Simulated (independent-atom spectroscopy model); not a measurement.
Model calculation of the refractive index n = 1 − δ + i β from Henke atomic scattering factors, independent atoms; the tables cover 30 eV to 30 keV.

The intended calculation: NaCrP₂S₆, density 2.267 g/cm³, photon energy 8047.8 eV.

Question: This was typed. What does the program do?

```yaml
formula: NaCrP2S6
density: -2.267   # g/cm3
photon_energy: 8047.8   # eV
```

Answer: It refuses the input: density must be positive. The density has a minus sign. The sound input gives δ = 7.218e-06 and β = 2.969e-07.
